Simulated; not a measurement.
A distorted cell of MoP (WC type, space group P-6m2):

```xyz
4
Lattice="6.4125 0.0000 0.0000 -1.6031 2.7767 0.0000 0.0000 0.0000 3.1738" Properties=species:S:1:pos:R:3 pbc="T T T"
Mo     0.0000     0.0000     0.0000
Mo     3.5003     0.0000     0.0000
P      1.6031     0.9256     1.5869
P      4.8094     0.9256     1.5869
```

Level of theory: PBEsol (plane waves to 420 eV, PAW, scalar-relativistic). k mesh 13×13×12 (Γ-centred), Fermi-Dirac smearing 0.05 eV. The energy includes the smearing's −TS. Stress and pressure are positive under compression. With partly filled bands, energies and forces of such displacements shift with the k mesh and the smearing. MoP is run without spin polarisation. MoP was relaxed with its symmetry unable to fall.

**Question.** Predict the force on every atom, in eV/Å.

**Answer.** 
```csv
atom,Fx,Fy,Fz
Mo1,0.739,0.057,0.000
Mo2,-4.938,-1.046,0.000
P3,1.643,-0.525,0.000
P4,2.556,1.514,0.000
```

**Question.** What is the stress tensor (GPa)?

**Answer.** 
```
    6.7      7.4      0.0
    7.4      1.5      0.0
    0.0      0.0      8.5
```
The pressure, a third of the trace, is 5.6 GPa.

**Question.** In it atom 2 sits (0.294, 0.000, 0.000) Å away from its relaxed site. What is its energy relative to the relaxed cell?

**Answer.** 727 meV/cell.

(For displaced atoms, the force is minus the slope of the energy, and its curvature is a force constant, which sets phonon frequencies.)
